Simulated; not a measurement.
How far is this LiGaCl4 from the hull?

The calculation used DFT PBE, scalar-relativistic, plane waves, PAW. All cells share a 420 eV cutoff and Γ-centred k meshes spaced at most about 0.3 Å⁻¹ (2π included). No spin polarisation.

Formation energies are uncorrected and refer to the elements' standard structures at the same level (Cl₂ as a molecule).

These are static total energies at zero pressure.

The competitors are the elements and 13 reference phases of this chemical system (from databases or known types, among them Ga3Cl7, GaCl2, GaCl3, Li2Ga, Li2Ga7, Li3Ga, Li3Ga2, Li5Ga4), relaxed at the same level; other known phases may be missing.

The candidate was reached from: 4-connected net, bridging atoms on its edges.

```yaml
crystal:
  lattice:
    - [7.08000, 0.00000, 0.00000]
    - [0.00000, 7.08000, 0.00000]
    - [0.00000, 0.00000, 12.13559]
  atoms:
    - { symbol: Li, position: [0.50000, 0.00000, 0.00000] }
    - { symbol: Li, position: [0.00000, 0.50000, 0.50000] }
    - { symbol: Ga, position: [0.00000, 0.00000, 0.25000] }
    - { symbol: Ga, position: [0.00000, 0.00000, 0.75000] }
    - { symbol: Cl, position: [0.26096, 0.00000, 0.15115] }
    - { symbol: Cl, position: [0.73904, 0.00000, 0.15115] }
    - { symbol: Cl, position: [0.26096, 0.00000, 0.84885] }
    - { symbol: Cl, position: [0.73904, 0.00000, 0.84885] }
    - { symbol: Cl, position: [0.00000, 0.26096, 0.34885] }
    - { symbol: Cl, position: [0.00000, 0.73904, 0.34885] }
    - { symbol: Cl, position: [0.00000, 0.26096, 0.65115] }
    - { symbol: Cl, position: [0.00000, 0.73904, 0.65115] }
```

Problem. Is it stable, and against what?

Solution. Not the lowest form: another structure of the same formula lies lower. Its formation energy is -1.314 eV/atom. The lowest competing phase at this composition is this:

```csv
phase,space group,source,share of atoms,ΔE_f (eV/atom)
LiGaCl4,P2_1/c (No. 14),Materials Project,1.0000,-1.431
```

The candidate lies 117 meV/atom above this phase (118 meV/atom from unrounded values). The candidate matches no cell in the subsets of the Crystallography Open Database and the Materials Project at hand. It is metastable at best. Shaken at random and relaxed again it fell by 109 meV/atom, so it probably isn't a firm minimum.
